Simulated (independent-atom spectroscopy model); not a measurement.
# YbNi₃: electron backscattering and penetration

Material: YbNi₃, density 10.564 g/cm³ (from a DFT-relaxed cell). Monte Carlo simulation with 6000 electron tracks, free-atom Dirac elastic cross sections and the Joy-Luo stopping power; no straggling, secondaries or channelling.

Beam tilt 0° from the normal.

| beam (keV) | backscatter coefficient | mean exit energy / beam energy | depth holding 99 % of tracks (nm) | median deposition depth (nm) | radius holding 90 % of exits (nm) |
| --- | --- | --- | --- | --- | --- |
| 7 | 0.36 | 0.72 | 170 | 50 | 84 |
| 10 | 0.37 | 0.73 | 290 | 87 | 160 |
| 30 | 0.38 | 0.73 | 1700 | 500 | 930 |

Run: 1.2 s of CPU time on 1 thread of Intel(R) Xeon(R) Processor @ 2.60GHz (shared host), peak memory 0.87 GiB.
